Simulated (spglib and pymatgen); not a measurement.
In$_{2}$Pt in Fm-3m

Space group Fm-3m (No. 225); a = b = c = 6.411 Å, α = β = γ = 90.00°

```csv
atom,site,symmetry,x,y,z
In,8c,-43m,0.2500,0.2500,0.2500
Pt,4a,m-3m,0.0000,0.0000,0.0000
```

Task: Do the factor-group analysis of the Γ-point phonons.

Result: Point group m-3m, 3 atoms in the primitive cell, 9 modes. Γ = T2g + 2T1u. Acoustic: T1u. IR active: T1u. Raman active: T2g. Silent: none. (Labels as in phonopy's character tables, standard setting.)

The structure is the DFT-relaxed one (GGA, GGA+U or r2SCAN) of Materials Project entry mp-22682. Analysis: spglib and pymatgen, 0.01 Å.
